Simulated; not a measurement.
TiGe2:
```
TiGe2
1.0
    0.00000     4.33372     4.40725
    2.53837     0.00000     4.40725
    2.53837     4.33372     0.00000
Ti Ge
2 4
Direct
  0.75000   0.75000   0.75000
  0.50000   0.50000   0.50000
  0.08043   0.41957   0.08043
  0.41957   0.08043   0.41957
  0.16957   0.83043   0.16957
  0.83043   0.16957   0.83043
```

Relaxed with PBE. Special points in fractions of this cell's reciprocal vectors: Γ (0.000, 0.000, 0.000); Y (0.500, 0.000, 0.500); T (1.000, 0.500, 0.500); Z (0.500, 0.500, 0.000); Σ0 (0.000, 0.419, 0.419); U0 (1.000, 0.581, 0.581); C0 (0.500, 0.247, 0.747); A0 (0.500, 0.753, 0.253); L (0.500, 0.500, 0.500).

### Question
List the band energies nearest the Fermi level at these points for PBE (plane waves, PAW).

### Answer
In eV from the Fermi level; about four levels below and three above (degenerate sets whole), none deeper than 8.9 eV; points with the same levels are listed once.

```csv
k,below,above
Γ,-1.90 -1.73 -1.54 -0.85,1.58 2.15 2.31
Y,-2.33 -2.33 -0.82 -0.82,1.05 1.05 2.21 2.21
T,-1.22 -1.22 -0.60 -0.60,0.95 0.95 1.72 1.72
Z,-1.64 -1.64 -0.94 -0.94,0.89 0.89 2.66 2.66
Σ0,-1.86 -1.32 -0.58 -0.25,0.05 0.83 0.94
C0,-1.80 -1.80 -1.39 -1.39,0.85 0.85 1.67 1.67
L,-2.45 -1.77 -1.10 -0.11,0.21 0.73 1.21
```

Space group Fddd. The first step of the workflow began from a Materials Project structure, measured or hypothetical; the Crystallography Open Database files this formula in space group No. 70, but the cells were not matched. Its standing as an ambient phase is unchecked. The PBE relaxation kept the symmetry of its start; whether a distortion lowers the energy is not shown. No spin polarisation was allowed. Spin–orbit coupling is left out wherever it is not named.

Potentials: the later of the program's two PAW sets.
